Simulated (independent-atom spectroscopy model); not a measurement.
**X-ray reflectivity of La₂O₃ / HfO₂ / SiC**

Simulated: specular X-ray reflectivity by Parratt recursion with Névot-Croce roughness and Henke factors; no beam divergence or background; θ is the grazing angle of incidence, not 2θ. Photon energy 8047.8 eV; layers from the top.

```
layer  density (g/cm³)  thickness (nm)  roughness of its top (nm)
La₂O₃              5.9             2.8                       0.86
 HfO₂             8.48            40.3                       0.39
  SiC             3.21       substrate                       0.56
```

(θ (°), log₁₀ R): (0.070, -0.02), (0.090, -0.03), (0.110, -0.04), (0.130, -0.04), (0.150, -0.05), (0.170, -0.06), (0.190, -0.07), (0.210, -0.08), (0.230, -0.09), (0.250, -0.10), (0.270, -0.11), (0.290, -0.13), (0.310, -0.15), (0.330, -0.18), (0.350, -0.24), (0.370, -0.39), (0.390, -0.75), (0.410, -0.93), (0.430, -1.43), (0.450, -1.22), (0.470, -1.56), (0.490, -2.14), (0.510, -1.69), (0.530, -1.80), (0.550, -2.59), (0.570, -2.52), (0.590, -2.11), (0.610, -2.30), (0.630, -3.33), (0.650, -3.03), (0.670, -2.53), (0.690, -2.66), (0.710, -3.51), (0.730, -3.62), (0.750, -2.92), (0.770, -2.94), (0.790, -3.52), (0.810, -4.16), (0.830, -3.24), (0.850, -3.12), (0.870, -3.48), (0.890, -4.93), (0.910, -3.61), (0.930, -3.25), (0.950, -3.37), (0.970, -4.08), (0.990, -4.47), (1.010, -3.52), (1.030, -3.36), (1.050, -3.60)

The reflectivity stays below one half from 0.37° on. Away from its ends the grid shows 8 minima deeper than 0.02 in log₁₀ R, and log₁₀ R is -3.6 at 1.05°.
